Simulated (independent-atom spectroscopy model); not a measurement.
**Angle-resolved photoemission from 2.5 nm Ta on SiC**

Calculated: angle-resolved photoelectron peak ratio of a uniform film on a substrate, with effective attenuation lengths from TPP-2M inelastic mean free paths (nominal band gaps) corrected for elastic scattering by the single-scattering albedo, Dirac-Hartree-Slater cross sections, magic-angle geometry in the dipole approximation. Angles are from the surface normal. Film Ta (15.87 g/cm³) on SiC (3.21 g/cm³), photon energy 1486.7 eV, peaks Ta 4d5/2 (film) and C 1s (substrate).

Attenuation lengths: 1.52 nm for the film peak in the film, 1.46 nm for the substrate peak in the film and 2.32 nm in the substrate.

The ratio is R = R∞·[1 − exp(−d/(L_f cos θ))]/exp(−d/(L_s cos θ)), with L_f and L_s the first two lengths and R∞ = 6.671 the ratio of the bulk signals, which holds the third.

| emission angle (°) | film/substrate ratio |
| --- | --- |
| 0 | 29.8 |
| 10 | 30.8 |
| 20 | 34.1 |
| 30 | 40.9 |
| 40 | 55.0 |
| 45 | 67.7 |
| 50 | 88.2 |
| 55 | 124 |
